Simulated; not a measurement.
A structure of ScF3 relaxed with PBEsol (plane waves to 420 eV, PAW, scalar-relativistic); single points at other levels follow on the same geometry (PAW; HSE06 at 420 eV on a 6×6×6 k-mesh; no spin-orbit coupling). Space group Pm-3m (No. 221).

Space group Pm-3m (No. 221); a = b = c = 4.020 Å, α = β = γ = 90.00°

```
atom  site  symmetry       x       y       z
----  ----  --------  ------  ------  ------
Sc      1a      m-3m  0.0000  0.0000  0.0000
F       3d    4/mm.m  0.0000  0.0000  0.5000
```

| level | gap (eV) | kind | conduction minimum |
|---|---|---|---|
| PBEsol | 6.26 | indirect | Γ |
| HSE06 | 8.84 | – | Γ |

HSE06 gaps come from a coarse mesh plus a few chosen points, so they may be too large. No spin polarisation in the result.

The run could not lose the symmetry of its start; a randomly shaken copy of 4 atoms returns to this structure.
